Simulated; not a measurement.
# NaCdAs, vacancy hop by nudged elastic band

Input:

```yaml
crystal:
  lattice:
    - [7.559032, 0.0, 0.0]
    - [0.0, 8.921972, 0.0]
    - [0.0, 0.0, 8.025984]
  atoms:
    - { symbol: Cd, position: [0.35042383, 0.3757178, 0.07688521] }
    - { symbol: Cd, position: [0.146967, 0.12303353, 0.57208253] }
    - { symbol: Cd, position: [0.84924164, 0.37496139, 0.42246784] }
    - { symbol: Cd, position: [0.64974878, 0.12513618, 0.9250188] }
    - { symbol: As, position: [0.72168267, 0.37626431, 0.10575137] }
    - { symbol: As, position: [0.78112908, 0.12139694, 0.61171605] }
    - { symbol: As, position: [0.22178928, 0.38059601, 0.39313715] }
    - { symbol: As, position: [0.27362312, 0.12316767, 0.88715818] }
    - { symbol: Na, position: [0.48175988, 0.37544033, 0.67758931] }
    - { symbol: Na, position: [0.02043075, 0.12724547, 0.17348605] }
    - { symbol: Na, position: [0.98977565, 0.37013335, 0.82841496] }
    - { symbol: Na, position: [0.52079343, 0.12638763, 0.32486368] }
    - { symbol: Cd, position: [0.34841375, 0.87589182, 0.07213757] }
    - { symbol: Cd, position: [0.14184792, 0.62426911, 0.57606135] }
    - { symbol: Cd, position: [0.84561972, 0.87305853, 0.4281048] }
    - { symbol: As, position: [0.71384329, 0.87384369, 0.10922845] }
    - { symbol: As, position: [0.78217433, 0.62541475, 0.6101182] }
    - { symbol: As, position: [0.22174377, 0.87340528, 0.39297815] }
    - { symbol: As, position: [0.28049365, 0.62600625, 0.88606357] }
    - { symbol: Na, position: [0.48695654, 0.87100269, 0.67122313] }
    - { symbol: Na, position: [0.02066344, 0.62430874, 0.17250144] }
    - { symbol: Na, position: [0.98293139, 0.87661967, 0.82592589] }
    - { symbol: Na, position: [0.51897095, 0.62381525, 0.32621463] }
kpoints:
  mp_grid: { grid: [2, 2, 2] }
magnetization:
  spin_polarized: false
scf:
  occupations: { method: gaussian, width: 0.1 }
hamiltonian:
  pseudopotentials: { kind: paw }
  xc: pbe
basis:
  ecutwfc: 420
neb:
  images: 5
  relax_end_points: true
  climbing: true
  f_tol: 0.05
  max_iterations: 40
  order_check: false
  final_atoms:
    - { symbol: Cd, position: [0.65076116, 0.62607298, -0.07182283] }
    - { symbol: Cd, position: [0.146967, 0.12303353, 0.57208253] }
    - { symbol: Cd, position: [0.84924164, 0.37496139, 0.42246784] }
    - { symbol: Cd, position: [0.64974878, 0.12513618, 0.9250188] }
    - { symbol: As, position: [0.72168267, 0.37626431, 0.10575137] }
    - { symbol: As, position: [0.78112908, 0.12139694, 0.61171605] }
    - { symbol: As, position: [0.22178928, 0.38059601, 0.39313715] }
    - { symbol: As, position: [0.27362312, 0.12316767, 0.88715818] }
    - { symbol: Na, position: [0.48175988, 0.37544033, 0.67758931] }
    - { symbol: Na, position: [0.02043075, 0.12724547, 0.17348605] }
    - { symbol: Na, position: [0.98977565, 0.37013335, 0.82841496] }
    - { symbol: Na, position: [0.52079343, 0.12638763, 0.32486368] }
    - { symbol: Cd, position: [0.34841375, 0.87589182, 0.07213757] }
    - { symbol: Cd, position: [0.14184792, 0.62426911, 0.57606135] }
    - { symbol: Cd, position: [0.84561972, 0.87305853, 0.4281048] }
    - { symbol: As, position: [0.71384329, 0.87384369, 0.10922845] }
    - { symbol: As, position: [0.78217433, 0.62541475, 0.6101182] }
    - { symbol: As, position: [0.22174377, 0.87340528, 0.39297815] }
    - { symbol: As, position: [0.28049365, 0.62600625, 0.88606357] }
    - { symbol: Na, position: [0.48695654, 0.87100269, 0.67122313] }
    - { symbol: Na, position: [0.02066344, 0.62430874, 0.17250144] }
    - { symbol: Na, position: [0.98293139, 0.87661967, 0.82592589] }
    - { symbol: Na, position: [0.51897095, 0.62381525, 0.32621463] }
```

Launch command:

```bash
dft run input.yaml --threads 4 --pin off --max-ram 8192MiB --backend cpu --events-out ev --progress --plain --runs-dir out
```

Origin of the cell: a database entry, scaled a little.

The cell is 1×2×1 cells of NaCdAs with one Cd taken out; atom 1 (Cd) hops into the empty site, 3.40 Å away before the end points are relaxed. All atoms were shaken by about 0.02 Å first.

Output (shortened):

```
SCF iter   1: F=—  HF=-108529.112443 eV  Δρ=2.50e-3  dr2=8.96e-2  defer=65
SCF iter   2: F=—  HF=-108529.101700 eV  Δρ=9.94e-4  dr2=1.13e-2  defer=129
SCF iter   3: F=—  HF=-108529.100064 eV  Δρ=4.40e-4  dr2=2.61e-3  defer=129
[… 2 lines left out …]
SCF iter   6: F=—  HF=-108529.099507 eV  Δρ=9.97e-6  dr2=1.17e-6  defer=129
SCF iter   7: F=—  HF=-108529.099508 eV  Δρ=3.33e-6  dr2=1.07e-7  defer=129
SCF iter   8: F=-108529.099508 eV  HF=-108529.099508 eV  Δρ=9.20e-7  dr2=7.91e-9
NEB iter   1: max|band force component| = 3.562e0 eV/Å  barrier→ = 2.2342 eV  barrier← = 2.2342 eV  Δτ_max = 0.2000 Å  (59 SCF iters)
NEB iter   2: max|band force component| = 7.779e-1 eV/Å  barrier→ = 0.9564 eV  barrier← = 0.9564 eV  Δτ_max = 0.0969 Å  (43 SCF iters)
NEB iter   3: max|band force component| = 2.899e-1 eV/Å  barrier→ = 0.8164 eV  barrier← = 0.8164 eV  CI = image 3  Δτ_max = 0.0691 Å  (38 SCF iters)
NEB iter   4: max|band force component| = 3.359e-2 eV/Å  barrier→ = 0.7856 eV  barrier← = 0.7856 eV  CI = image 3  Δτ_max = 0.0283 Å  (38 SCF iters)
NEB iter   5: max|band force component| = 4.808e-2 eV/Å  barrier→ = 0.7833 eV  barrier← = 0.7832 eV  CI = image 3  Δτ_max = 0.0000 Å  (7 SCF iters)
--- NEB band (7 images, 5 band iterations, 185 SCF iterations, 72 more in tests of the images' electronic states and relaxations of end points) ---
  forward barrier  = 0.783260 eV
  backward barrier = 0.783246 eV
  lagrangian_above_aufbau_ev (what the smearing adds, to first order; not taken off the barriers): saddle image -0.013730 eV, end points -0.007744 and -0.007741 eV
  climbing image's point = of an order that was not read
  energies are F+E_penalty+E_count in eV, relative to image 0
  image     s (Å)  Δ vs image 0  max|band force component| (eV/Å)
      0    0.0000      0.000000                                 —
      1    0.6338      0.150223                          1.857e-2
      2    1.2677      0.563959                          4.773e-2
  *   3    1.9062      0.783260                          9.837e-3
      4    2.5454      0.563597                          4.808e-2
      5    3.1797      0.149674                          1.856e-2
      6    3.8140      0.000013                                 —
```

The converged band:

| image | path over all atoms (Å) | ΔF (eV) | Cd x | y | z (Å) |
| --- | --- | --- | --- | --- | --- |
| 0 | 0.00 | 0.000 | 2.69 | 3.41 | 0.58 |
| 1 | 0.63 | 0.150 | 2.98 | 3.66 | 0.42 |
| 2 | 1.27 | 0.564 | 3.37 | 4.03 | 0.21 |
| 3 | 1.91 | 0.783 | 3.78 | 4.46 | 0.00 |
| 4 | 2.55 | 0.564 | 4.19 | 4.89 | -0.21 |
| 5 | 3.18 | 0.150 | 4.58 | 5.26 | -0.43 |
| 6 | 3.81 | 0.000 | 4.87 | 5.50 | -0.59 |

Highest image (3), forces in eV/Å:

```xyz
23
Lattice="7.559 0.000 0.000 0.000 8.922 0.000 0.000 0.000 8.026" Properties=species:S:1:pos:R:3:forces:R:3 pbc="T T T" image=3
Cd    3.780    4.458   -0.002    0.000    0.000    0.000
Cd    1.210    1.152    4.635   -0.002    0.006    0.001
Cd    6.493    3.376    3.545    0.002    0.010   -0.006
Cd    4.920    1.103    7.480    0.010   -0.006    0.005
As    5.751    3.210    0.962   -0.004    0.000   -0.006
As    5.921    1.078    4.950    0.001    0.001   -0.003
As    1.726    3.344    3.001   -0.007    0.003    0.003
As    2.182    1.212    7.138   -0.001   -0.005    0.004
Na    3.650    3.285    5.239    0.006   -0.005    0.000
Na    0.255    1.119    1.405    0.003    0.006    0.001
Na    7.521    3.382    6.694    0.002   -0.001   -0.002
Na    3.938    1.216    2.515   -0.001   -0.001    0.000
Cd    2.640    7.813    0.542   -0.010    0.006   -0.005
Cd    1.067    5.540    4.477   -0.002   -0.010    0.006
Cd    6.350    7.764    3.387    0.002   -0.006   -0.001
As    5.378    7.704    0.884    0.001    0.005   -0.004
As    5.834    5.572    5.022    0.007   -0.003   -0.003
As    1.639    7.838    3.072   -0.001   -0.001    0.003
As    1.809    5.706    7.060    0.004    0.000    0.006
Na    3.622    7.700    5.507    0.001    0.001    0.000
Na    0.039    5.534    1.328   -0.002    0.001    0.002
Na    7.304    7.797    6.617   -0.003   -0.006   -0.001
Na    3.910    5.631    2.783   -0.006    0.005    0.000
```

Barrier of this path: 0.78 eV forwards, 0.78 eV backwards, after 5 band iterations.

Caveats: the k mesh is coarse if the cell is a metal; a small cell with a neutral vacancy and no spin, whose shape can make like sites unlike; the cell is held at a rescaled volume, and strain moves barriers; the hop was drawn among near neighbours and need not be the easiest path; few images and a loose tolerance, and neither the top nor the ends were tested for their order.

Time: 6.2 min on 4 threads of Intel(R) Xeon(R) Platinum 8488C (Sapphire Rapids) (shared host), peak memory 4.2 GiB, from the program's own first density.
